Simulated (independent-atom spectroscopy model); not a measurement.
Simulated microprobe data: single-scattering Monte Carlo (8000 tracks, Dirac elastic cross sections, Joy-Luo stopping), k-ratios against notional pure-element standards, absorption on the way out, no fluorescence or Coster-Kronig feeding. H to Be give no line.

**Question.** At 15 keV and take-off angle 40° a compound of density 5.983 g/cm³ gives the k-ratios Ti Kα 0.315, Cr Kα 0.662. It holds only these elements. What is its simplest formula?

**Answer.** The composition follows by iterating the matrix correction: TiCr₂, with mass fractions Ti 31.5 %, Cr 68.5 %. The matrix corrections, mass fraction over k-ratio, are Ti 1.00, Cr 1.03; the escaping fractions of the generated X-rays are Ti 0.97, Cr 0.95.

Run: 0.56 s of CPU time on 1 thread of Intel(R) Xeon(R) Processor @ 2.60GHz (shared host), peak memory 0.87 GiB. The time includes the standards where they had not yet been cached.
